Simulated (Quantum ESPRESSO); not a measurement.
## SiO2 (I-42d) under strain

```yaml
crystal:
  lattice:
    - [-2.47729, 2.47729, 3.65567]
    - [2.47729, -2.47729, 3.65567]
    - [2.47729, 2.47729, -3.65567]
  atoms:
    - { symbol: Si, position: [0.00000, 0.00000, 0.00000] }
    - { symbol: Si, position: [0.75000, 0.25000, 0.50000] }
    - { symbol: O, position: [0.37500, 0.22179, 0.34679] }
    - { symbol: O, position: [0.77821, 0.12500, 0.15321] }
    - { symbol: O, position: [0.87500, 0.02821, 0.65321] }
    - { symbol: O, position: [0.97179, 0.62500, 0.84679] }
```
Geometry: a computed entry of the Materials Project; it was not checked against measured cells. It is SiO2 in I-42d; whether this form has been observed was not checked. Stability against distortions was not tested. Forces on the atoms reach 0.14 eV/Å at this level.

Isotropic strain: all lattice vectors are scaled together, so the volume changes by about three times as much; fractional positions kept.

Method: field gradients by a PBE PAW density (pw.x of a modified build of Quantum ESPRESSO, JTH datasets) with the all-electron reconstruction of Petrilli and co-workers, 22.5 Ha, k-mesh 6×6×6 through Γ. Values are those of the named site's first atom. Cores are frozen. Against all-electron runs on small test molecules, this scheme's |Vzz| missed by −6 % on Si, −2 to +6 % on O.

Unchanged cell: Vzz Si (a.u.) = -0.008, Vzz O (a.u.) = 0.925.

Q: How do these values move along the path (lattice scale factor: 0.98, 1.02)?

A: 
```csv
lattice scale factor,Vzz Si (a.u.),Vzz O (a.u.)
0.98,-0.002,0.815
1,-0.008,0.925
1.02,-0.013,1.030
```

As single numbers, gradients under 0.02 a.u. lie near what cutoff and mesh leave (some 0.003 a.u. in our sweeps); these rows share cutoff and mesh counts, so their differences are steadier.
